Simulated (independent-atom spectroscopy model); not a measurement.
Line intensities are computed for a thin foil, without absorption or detector efficiency. Only a fixed set of main lines is modelled (Kα, Kβ; from Sc Lℓ, Lη, Lα, Lβ1-4,6,15, Lγ1-3; from Gd Mα and Mβ, which are rough), and Siegbahn partners within 80 eV are merged at their weighted mean. Lines under 0.5 % are left out. Conditions: 200 keV beam, spectrum up to 20 keV.

Q: Every element of the compound shows at least one peak. Which elements are present, and in what ratio?

```
energy (keV)  relative intensity
       2.050                85.0
       2.127                39.6
       3.795                 3.8
       4.142                 1.2
       4.285               100.0
       4.620                44.7
       4.690                17.7
       4.781                0.85
       4.935                15.2
       5.281                 6.9
       5.549                 4.0
       8.266                 2.7
       9.362                 5.6
       9.443                49.2
       9.975                0.54
      10.840                0.66
      10.854                 2.6
      11.071                20.1
      11.235                 3.0
      11.248                10.1
      12.942                 3.9
      13.273                0.65
      13.361                0.82
```

In this model the signal per atom, relative to the largest, is 1.00 for the peak at 2.050, 0.588 for the peak at 4.285.

A: Cs₂Pt. Assignments: 2.050 Pt Mα1,2, 2.127 Pt Mβ, 3.795 Cs Lℓ, 4.142 Cs Lη, 4.285 Cs Lα1,2, 4.620 Cs Lβ1, 4.690 Cs Lβ3,4, 4.781 Cs Lβ6, 4.935 Cs Lβ2,15, 5.281 Cs Lγ1, 5.549 Cs Lγ2,3, 8.266 Pt Lℓ, 9.362 Pt Lα2, 9.443 Pt Lα1, 9.975 Pt Lη, 10.840 Pt Lβ6, 10.854 Pt Lβ4, 11.071 Pt Lβ1, 11.235 Pt Lβ3, 11.248 Pt Lβ2,15, 12.942 Pt Lγ1, 13.273 Pt Lγ2, 13.361 Pt Lγ3. Intensity over signal per atom gives Pt 85.0/1.00 ≈ 85, Cs 100.0/0.588 ≈ 170, in the ratio 1 : 2.
